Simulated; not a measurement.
## Property card for ScAl₃N₄

ScAl3N4:
```yaml
crystal:
  lattice:
    - [3.43558, 0.00000, 0.00000]
    - [-1.71779, 2.97530, 0.00000]
    - [0.00000, 0.00000, 8.36410]
  atoms:
    - { symbol: Al, position: [0.00000, 0.00000, 0.75950] }
    - { symbol: Al, position: [0.33333, 0.66667, 0.00000] }
    - { symbol: N, position: [0.00000, 0.00000, 0.00000] }
    - { symbol: N, position: [0.33333, 0.66667, 0.23775] }
    - { symbol: Al, position: [0.00000, 0.00000, 0.24050] }
    - { symbol: Sc, position: [0.33333, 0.66667, 0.50000] }
    - { symbol: N, position: [0.00000, 0.00000, 0.50000] }
    - { symbol: N, position: [0.33333, 0.66667, 0.76225] }
```

Space group P-6m2 (No. 187); conventional cell a = b = 3.436 Å, c = 8.364 Å, α = β = 90.00°, γ = 120.00°.

Method: DFT-PBEsol with PAW potentials. Structure relaxed to zero pressure with the same functional. Other levels are named where they apply.

Cell and energy:

- Volume per atom: 10.69 Å³
- Density: 3.53 g/cm³
- Formation energy from the elements (no fitted shifts): -1.42 eV/atom

Electronic structure:

Band gap: 2.59 eV (indirect)
Valence-band maximum: at Γ
Conduction-band minimum: at H (2 equivalent valleys)
Smallest direct gap on the standard path: 2.81 eV
Hole effective mass: 0.25, 0.91, 0.91 mₑ (principal values)
HSE06 gap on the PBEsol cell: 3.89 eV

Mechanics:

Bulk modulus (Birch–Murnaghan fit): 196 GPa
Pressure derivative B′: 4.1
Elastic constants (relaxed ions, GPa): C11 = 287, C12 = 179, C13 = 126, C33 = 334, C44 = 177
Mechanical stability: stable (all eigenvalues of C positive)
Hill bulk and shear moduli: 197 and 99.9 GPa
Young's modulus: 256 GPa
Poisson's ratio: 0.28
Debye temperature from the elastic constants: 801 K
Piezoelectric stress constants (proper, relaxed ions, C/m²): e16 = e21 = 0.14, e22 = -0.14

Dielectric response:

- Electronic dielectric constant ε∞ (DFPT) = 5.42 (xx = yy), 5.72 (zz)
- Static dielectric constant ε0 (ions relaxed, cell fixed) = 10.7 (xx = yy), 39.3 (zz)
- Born charges (a third of the trace) = Al +2.75 to +2.81, N -3.18 to -2.80, Sc +3.35 e
- Largest static χ(2) component = 16 pm/V

Phonons:

* **Highest zone-centre frequency (without LO–TO term)**: 92.0 meV
* **Zone-centre stability**: no imaginary mode at Γ

The start of the workflow was typed in or built on a structure type; neither database checked (COD, Materials Project) lists it. Its standing as an ambient phase is unchecked. Symmetry was held in the PBEsol relaxation. The run is not spin-polarised. Signs of piezoelectric constants follow the polarity of the cell as given. The references are the lowest solids computed at this level, not always the standard phases (solids in place of the gases).

Potentials: the earlier of the program's two PAW sets. The files were generated under PBE; for other functionals the program regenerates the frozen cores, and for LDA and PBEsol the local potential too.
